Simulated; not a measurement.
AlCu (space group C2/m)

```yaml
crystal:
  lattice:
    - [5.97605, -2.03048, 0.00000]
    - [5.97605, 2.03048, 0.00000]
    - [-3.90277, 0.00000, 5.60677]
  atoms:
    - { symbol: Cu, position: [0.00000, 0.00000, 0.00000] }
    - { symbol: Cu, position: [0.25813, 0.25813, 0.23902] }
    - { symbol: Cu, position: [0.74187, 0.74187, 0.76098] }
    - { symbol: Cu, position: [0.10932, 0.10932, 0.77239] }
    - { symbol: Cu, position: [0.89068, 0.89068, 0.22761] }
    - { symbol: Al, position: [0.50000, 0.50000, 0.50000] }
    - { symbol: Al, position: [0.15535, 0.15535, 0.45983] }
    - { symbol: Al, position: [0.84465, 0.84465, 0.54017] }
    - { symbol: Al, position: [0.37751, 0.37751, 0.99422] }
    - { symbol: Al, position: [0.62249, 0.62249, 0.00578] }
```

The slice is a (100) plane (indices of the conventional cell) through the point (0.891, 0.891, 0.228) (fractional), spanned by u = [1 -1 0] and v = [001] in vectors of this cell: u (4.06 Å) and v (6.83 Å, at 90° to u). It covers one period; positions are fractions (u, v).

Method: PBEsol (plane waves to 420 eV, PAW, scalar-relativistic). k mesh 12×12×9. These are valence fields of a PAW run, semicore shells included where kept as valence: close to a nucleus they are smooth pseudo fields. AlCu is run without spin polarisation. AlCu was relaxed with its symmetry unable to fall.

Three fields on this plane, each scaled to ten steps between its own extremes (0 low, 9 high; the total valence density on a logarithmic scale, the potential cut 8 eV below its top; x marks points blanked near nuclei; v = 0 in the bottom row):

Map A
```
|xxxxx9877777789xxxx|
|xxxxx9877777789xxxx|
|xxxx9887xxxx7889xxx|
|xxx988xxxxxxxx889xx|
|999888xxxxxxxx88899|
|88888xxxxxxxxxx8888|
|88888xxxxxxxxxx8888|
|88888xxxxxxxxxx8888|
|998888xxxxxxxx88889|
|999887xxxxxxxx78899|
|99987776xxxx6777899|
|9987766555555667789|
|8877654443344456778|
|8876543322223345678|
|8776532211112235677|
|7776432100001234677|
|xxx65321000012356xx|
|xxxx542100001245xxx|
|xxxx543211112345xxx|
|xxxxx5432222345xxxx|
|xxxxx5443333445xxxx|
|xxxx665554455566xxx|
|xxxx766666666667xxx|
|xxx77777777777777xx|
|7777777788887777777|
|8887777889988777788|
|9998778899998877899|
|xxx98888999988889xx|
|xxxx988888888889xxx|
|xxxxx9888888889xxxx|
|xxxxx9877777789xxxx|
|xxxxx9877777789xxxx|
```

Map B
```
|xxxxx2555445552xxxx|
|xxxxx2321001232xxxx|
|xxxx1210xxxx0121xxx|
|xxx121xxxxxxxx121xx|
|234430xxxxxxxx03443|
|66653xxxxxxxxxx3566|
|66652xxxxxxxxxx2566|
|55552xxxxxxxxxx2555|
|445530xxxxxxxx03554|
|234542xxxxxxxx24543|
|23455410xxxx0145543|
|3356765300003567653|
|4457787654456787754|
|4567888887788888765|
|3456789999999987654|
|0014678999999876410|
|xxx03689999998630xx|
|xxxx047899998740xxx|
|xxxx036899998630xxx|
|xxxxx2578998752xxxx|
|xxxxx2578888752xxxx|
|xxxx025677776520xxx|
|xxxx035655556530xxx|
|xxx03454433445430xx|
|0013555320023555310|
|2235654200002456532|
|0134554200002455431|
|xxx24542000024542xx|
|xxxx245421124542xxx|
|xxxxx3554334553xxxx|
|xxxxx2566556652xxxx|
|xxxxx2566666652xxxx|
```

Map C
```
|xxxxx3578888753xxxx|
|xxxxx4788998874xxxx|
|xxxx3688xxxx8863xxx|
|xxx258xxxxxxxx852xx|
|223579xxxxxxxx97532|
|44568xxxxxxxxxx8654|
|44579xxxxxxxxxx9754|
|34579xxxxxxxxxx9754|
|234689xxxxxxxx98643|
|223579xxxxxxxx97532|
|22346898xxxx8986432|
|2234567765567765432|
|3344555544445555443|
|5555543322223345555|
|8776542110011245677|
|9987532100001235789|
|xxx76421000012467xx|
|xxxx542100001245xxx|
|xxxx543211112345xxx|
|xxxxx5533223355xxxx|
|xxxxx7654444567xxxx|
|xxxx887766667788xxx|
|xxxx998877778899xxx|
|xxx99988888888999xx|
|8888888899998888888|
|6667788889988887766|
|3334678888888876433|
|xxx24678888887642xx|
|xxxx247788887742xxx|
|xxxxx3677777763xxxx|
|xxxxx2577887752xxxx|
|xxxxx2578888752xxxx|
```

Question: Assign the maps to these fields: electron localisation function (ELF); valence electron density; electrostatic potential energy of an electron, from the cell's mean.

Answer: A is the valence electron density; B is the electrostatic potential energy of an electron, from the cell's mean; C is the electron localisation function (ELF).
